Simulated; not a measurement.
Values for one crystal, relaxed and computed with PBE in a plane-wave PAW code; other levels are named.

```yaml
volume_per_atom: 12.90 Å³
band_gap: 2.62 eV (indirect)
valence_band_maximum: at M
Pressure derivative B′: 4.1
conduction_band_minimum: at Γ
smallest_direct_gap_on_the_standard_path: 3.56 eV
Bulk modulus (Birch–Murnaghan fit): 78.4 GPa
```

Problem. Pick the material that matches.
A. AlN, rock salt
B. Mg2Ge, anti-fluorite
C. MgO, rock salt
D. LiMgBN2, I-4m2 (Li on 2d, Mg on 2c, B on 2b, N on 4e)

Solution. D, LiMgBN2, I-4m2 (Li on 2d, Mg on 2c, B on 2b, N on 4e)

The first step of the workflow began from a Materials Project structure, measured or hypothetical; the Crystallography Open Database copy checked does not list it. With Li and Mg taken as one species the cell has the higher symmetry I4/mmm, so it may be an ordered model of a mixed-site phase. Whether it is the stable phase at ambient conditions was not checked. Symmetry was held in the PBE relaxation; whether a distortion lowers the energy is not shown.

Potentials: the later of the program's two PAW sets.
